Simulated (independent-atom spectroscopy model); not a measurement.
**CdHClO: electron backscattering and penetration**

Material: CdHClO, density 4.596 g/cm³ (from a cell in the Crystallography Open Database). Monte Carlo simulation with 6000 electron tracks, free-atom Dirac elastic cross sections and the Joy-Luo stopping power; no straggling, secondaries or channelling.

Beam tilt 70° from the normal.

```
beam (keV)  backscatter coefficient  mean exit energy / beam energy  depth holding 99 % of tracks (nm)  median deposition depth (nm)  radius holding 90 % of exits (nm)
         7                     0.58                            0.80                                310                            74                                200
        20                     0.61                            0.82                               1700                           430                               1000
        25                     0.61                            0.82                               2500                           630                               1500
```

Run: 0.78 s of CPU time on 1 thread of Intel(R) Xeon(R) Processor @ 2.60GHz (shared host), peak memory 0.87 GiB.
